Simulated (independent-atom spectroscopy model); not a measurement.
## Rb₃NaRu₂O₈: ion backscattering

Material: Rb₃NaRu₂O₈, density 3.761 g/cm³ (from a DFT-relaxed cell). Calculated for a thin film: kinematic factor at the mean atomic weight, Rutherford cross section in the laboratory frame with L'Ecuyer screening, area = atoms × cross section. Energy loss, isotope splitting and nuclear resonances are left out, resolution is ideal, and atoms about as light as the ion give no peak.

Conditions: 3 MeV ⁷Li ions, scattering angle 160°.

```csv
energy (keV),assignment,relative intensity,kinematic factor,cross section (b/sr)
482,O,8.5,0.1607,0.0588
882,Na,2.5,0.2941,0.138
2180,Rb,100.0,0.7267,1.85
2291,Ru,94.5,0.7636,2.62
```

**Question.** How do the shares of the listed intensity compare with the atomic fractions?

**Answer.** Rb: 48.7 % of the intensity, 21.4 % of the atoms; Ru: 46.0 % of the intensity, 14.3 % of the atoms; O: 4.1 % of the intensity, 57.1 % of the atoms; Na: 1.2 % of the intensity, 7.1 % of the atoms. The Rutherford cross section grows roughly as Z².
